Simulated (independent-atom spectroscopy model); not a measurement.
Simulated: specular X-ray reflectivity by Parratt recursion with Névot-Croce roughness and Henke factors; no beam divergence or background; θ is the grazing angle of incidence, not 2θ. Photon energy 17479.3 eV (λ = 0.7093 Å).

Problem. A film of Pt lies on GaAs (density 5.32 g/cm³, roughness 0.18 nm). What thickness, density and surface roughness give this curve?

```
θ (°)  log₁₀ R
 0.06    -0.02
 0.07    -0.03
 0.08    -0.03
 0.09    -0.03
  0.1    -0.04
 0.11    -0.04
 0.12    -0.05
 0.13    -0.05
 0.14    -0.06
 0.15    -0.07
 0.16    -0.07
 0.17    -0.08
 0.18    -0.09
 0.19    -0.10
  0.2    -0.11
 0.21    -0.12
 0.22    -0.14
 0.23    -0.17
 0.24    -0.20
 0.25    -0.26
 0.26    -0.37
 0.27    -0.52
 0.28    -0.69
 0.29    -0.82
  0.3    -0.91
 0.31    -1.11
 0.32    -1.15
 0.33    -1.16
 0.34    -1.36
 0.35    -1.50
 0.36    -1.41
 0.37    -1.44
 0.38    -1.69
 0.39    -1.83
  0.4    -1.66
 0.41    -1.64
 0.42    -1.85
 0.43    -2.13
 0.44    -1.98
 0.45    -1.83
 0.46    -1.92
 0.47    -2.23
 0.48    -2.39
 0.49    -2.13
  0.5    -2.02
 0.51    -2.16
 0.52    -2.53
 0.53    -2.60
 0.54    -2.30
 0.55    -2.20
```

Solution. The curve was made with thickness 35.7 nm, density 19.58 g/cm³ and roughness 0.24 nm. In a fit the fringe spacing fixes the thickness, the fringe contrast, and the critical angle where the film's is the higher one, the density, and the decay at high angle the roughness. Three successive clear minima on this grid, from 0.43° to 0.53°, give λ/(2Δsin θ) ≈ 41 nm without a refraction correction.
